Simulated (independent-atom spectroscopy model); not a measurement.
X-ray reflectivity of Ru / Ni / SnO₂ / B₄C / GaAs

Calculated: specular X-ray reflectivity by Parratt recursion with Névot-Croce roughness and Henke factors; no beam divergence or background; θ is the grazing angle of incidence, not 2θ. Photon energy 10000 eV; layers from the top.

```csv
layer,density (g/cm³),thickness (nm),roughness of its top (nm)
Ru,11.94,20.6,0.11
Ni,7.96,11.4,0.49
SnO₂,6.48,14.1,0.3
B₄C,2.44,12.3,0.69
GaAs,5.32,substrate,0.27
```

```tsv
θ (°)	log₁₀ R
0.06	-0.01
0.07	-0.01
0.08	-0.01
0.09	-0.01
0.1	-0.01
0.11	-0.01
0.12	-0.01
0.13	-0.02
0.14	-0.02
0.15	-0.02
0.16	-0.02
0.17	-0.02
0.18	-0.02
0.19	-0.03
0.2	-0.03
0.21	-0.03
0.22	-0.03
0.23	-0.03
0.24	-0.04
0.25	-0.04
0.26	-0.04
0.27	-0.05
0.28	-0.05
0.29	-0.05
0.3	-0.06
0.31	-0.06
0.32	-0.07
0.33	-0.08
0.34	-0.09
0.35	-0.11
0.36	-0.15
0.37	-0.20
0.38	-0.29
0.39	-0.41
0.4	-0.63
0.41	-0.98
0.42	-1.06
0.43	-0.87
0.44	-0.83
0.45	-0.92
0.46	-1.02
0.47	-1.08
0.48	-1.16
0.49	-1.37
0.5	-1.75
0.51	-1.84
0.52	-1.55
0.53	-1.40
0.54	-1.40
0.55	-1.51
0.56	-1.61
0.57	-1.65
0.58	-1.65
0.59	-1.67
0.6	-1.73
0.61	-1.80
0.62	-1.89
0.63	-2.06
0.64	-2.29
0.65	-2.38
```

The reflectivity stays below one half from 0.39° on. Away from its ends the grid shows 2 minima deeper than 0.02 in log₁₀ R, and log₁₀ R is -2.4 at 0.65°.
